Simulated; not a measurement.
Sn5Se8 (P-3m1), relaxed with r²SCAN (plane waves, PAW): a = b = 7.8293 Å, c = 7.1411 Å, α = β = 90.00°, γ = 120.00°.

ΔH_f (eV/atom): -0.37

Q: The same phase is relaxed and computed with PBE in the same code. What are the cell and these values now?

A: a = b = 7.909 Å, c = 7.238 Å, α = β = 90.00°, γ = 120.00°.

- ΔH_f (eV/atom): -0.33

Typed or built starts, not in the databases checked: Sn5Se8, P-3m1 (Pearson symbol hP13). All cells were relaxed under the symmetry of their starts (and spin orders); stability against distortions was not tested throughout. Spin–orbit coupling is left out wherever it is not named.

Potentials: the earlier of the program's two PAW sets. The files were generated under PBE; for other functionals the program regenerates the frozen cores, and for LDA and PBEsol the local potential too.

The program is a plane-wave DFT code.

Formation energies count from the lowest solids of the elements computed at the same level, not from gases.
